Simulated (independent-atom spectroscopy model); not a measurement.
Ion backscattering of TiAg₂I₆O₁₈

Material: TiAg₂I₆O₁₈, density 5.319 g/cm³ (from a DFT-relaxed cell). Simulated ion backscattering from a thin film (Rutherford cross sections with L'Ecuyer screening, mean atomic weights, no energy loss or resonances); ideal resolution, and atoms about as light as the ion give no peak.

Conditions: 2 MeV ⁴He ions, scattering angle 165°.

| energy (keV) | assignment | relative intensity | kinematic factor | cross section (b/sr) |
| --- | --- | --- | --- | --- |
| 732 | O | 6.1 | 0.3659 | 0.0757 |
| 1438 | Ti | 2.9 | 0.7192 | 0.638 |
| 1728 | Ag | 26.2 | 0.8642 | 2.93 |
| 1767 | I | 100.0 | 0.8833 | 3.72 |

Question: How do the shares of the listed intensity compare with the atomic fractions?

Answer: I: 74.0 % of the intensity, 22.2 % of the atoms; Ag: 19.4 % of the intensity, 7.4 % of the atoms; O: 4.5 % of the intensity, 66.7 % of the atoms; Ti: 2.1 % of the intensity, 3.7 % of the atoms. The Rutherford cross section grows roughly as Z².
